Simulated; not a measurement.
Interlayer sliding in a free bilayer taken from bulk GaSe (beta-GaS type, space group P6_3/mmc): the upper half of the atoms below is shifted in the plane.

```xyz
8
Lattice="3.7690 0.0000 0.0000 1.8845 3.2641 0.0000 0.0000 0.0000 27.7808" Properties=species:S:1:pos:R:3 pbc="T T T"
Se     1.8845     1.0880     7.4863
Ga     3.7690     2.1760     8.6686
Ga     3.7690     2.1760    11.1131
Se     1.8845     1.0880    12.2921
Se     3.7690     2.1760    15.4887
Ga     1.8845     1.0880    16.6676
Ga     1.8845     1.0880    19.1121
Se     3.7690     2.1760    20.2944
```

In-plane vectors a = (3.769, 0.000) Å, b = (1.885, 3.264) Å, area 12.30 Å². The shift is s times the vector a (length 3.769 Å), so s = 1 restores the start. Atoms relax along the normal only. γ = [E(shift) − E(0)] / area.

Level of theory: PBE-D3(BJ) (plane waves to 420 eV, PAW, scalar-relativistic). k mesh 10×10×1 (Γ-centred), Fermi-Dirac smearing 0.05 eV. E is the zero-smearing estimate. GaSe was relaxed with its symmetry unable to fall. The zero of γ is zero shift.

| s | γ (mJ/m²) |
|---|---|
| 0.000 | 0 |
| 0.083 | 6 |
| 0.167 | 20 |
| 0.250 | 36 |
| 0.333 | 49 |
| 0.417 | withheld |
| 0.500 | 60 |
| 0.583 | withheld |
| 0.667 | 49 |
| 0.750 | 36 |
| 0.833 | 20 |
| 0.917 | 6 |

**Question.** Fit a Fourier form (three harmonics of 1 − cos and sin) to the given rows and predict γ at s = 0.417.

**Answer.** Least squares on the 10 given rows: γ = (29.6)·[1 − cos(2πs)] + (3.0)·[1 − cos(4πs)] + (0.4)·[1 − cos(6πs)], in mJ/m²; root-mean-square residual 0.1 mJ/m². At 0.417 the fit gives 57 mJ/m²; the calculation gives 57 mJ/m², the same to the digits shown. 

(The slope of γ gives the shear force per area between the displaced halves; near zero shift its curvature is an elastic stiffness.)
